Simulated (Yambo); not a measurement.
Yambo run on a free-standing MoSe2 monolayer (symmetry P-6m2, slab cell 16.3 Å high). The wavefunctions are PBE (stringent potentials; pw.x of Quantum ESPRESSO, ONCV potentials, without SOC) ones on a 6×6×1 mesh (31 occupied bands); a = b = 3.2834 Å, c = 16.3000 Å, α = β = 90.00°, γ = 120.00°.

Yambo input:

```
rim_cut
gw0
dyson
el_el_corr
HF_and_locXC
ppa
em1d
rim_w
RandQpts= 1000000
RandGvec= 2 Ry
CUTGeo= "slab z"
EXXRLvcs= 104 Ry
VXCRLvcs= 416 Ry
Chimod= "HARTREE"
% BndsRnXp
 20 | 122 |
%
NGsBlkXp= 6 Ry
% LongDrXp
 1.0 | 1.0 | 0.0 |
%
RandGvecW= 1000 mRy
PPAPntXp= 27.2114 eV
% GbndRnge
 1 | 122 |
%
GTermKind= "none"
DysSolver= "n"
ExtendOut
% QPkrange
 7 | 7 | 31 | 32 |
%
```

k points by index: 7 = K.

Table of the .qp output:

```
#    K-point    Band    Eo [eV]    E [eV]    E-Eo [eV]    Vxc [eV]    Vnlxc [eV]    Sc|Eo [eV]    Sc|E [eV]    dSc/dw|Eo [eV]    Re(Z)    Im(Z)
#
    7    31    0.000000    0.313752    0.313752    -16.38299    -16.78638    0.830834    0.717146    -9.865237    0.733907    -0.003385
    7    32    1.552979    2.615644    1.062665    -17.61180    -13.41677    -2.736191    -3.132369    -10.14144    0.728479    -0.003507
```
(The two width columns are left out.) Convergence of these settings isn't established.

Geometry relaxed with PBE+D3(BJ).
